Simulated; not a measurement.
# A decomposition energy, worked out: CaBr

Method: DFT PBE, scalar-relativistic, plane waves, PAW. Settings: cutoff 420 eV, Γ-centred meshes spaced at most about 0.3 Å⁻¹, and about 0.25 Å⁻¹ or finer for metals (2π included), Gaussian smearing. No spin polarisation.

The zero of energy is the elements' standard structures at the same level; no fitted shifts are applied. The references include crystalline Br.

These are static total energies at zero pressure. In CaBr P6/mmm an odd number of electrons in the primitive cell allows no gap without spin; a larger cell or a magnetic state could open one. A magnetic state wasn't ruled out in cells without spin, among them CaBr P6/mmm. The reference form of Br is held partly by dispersion forces, which this level lacks.

A trial structure of CaBr (reached from: random cell; relaxed: space group P6/mmm (No. 191), a = 4.294 Å, c = 5.508 Å) has a formation energy of -1.078 eV/atom. At its composition the lowest mixture among the elements and 1 reference phase computed alike (others may be missing) consists of these:

```tsv
phase	source	ΔE_f (eV/atom)
Ca (solid)	element	0.000
CaBr2 (Pnnm)	COD	-2.049
```

**Question.** Write the balanced decomposition and find its energy per atom, per formula unit and per mole of formula units.

**Answer.** Balancing Ca and Br gives 2 CaBr → Ca + CaBr2. The left side holds 4 atoms, and the products take 1/4 (Ca) and 3/4 (CaBr2) of them. The mixture therefore lies at 1/4 × (0.000) + 3/4 × (-2.049) = -1.537 eV/atom. The reaction energy is -1.537 − (-1.078) = -0.459 eV/atom. Times 2 atoms that is -0.918 eV per CaBr, and times 96.485 it is -89 kJ per mole of CaBr. Decomposition is downhill, so the trial structure is unstable against this mixture.
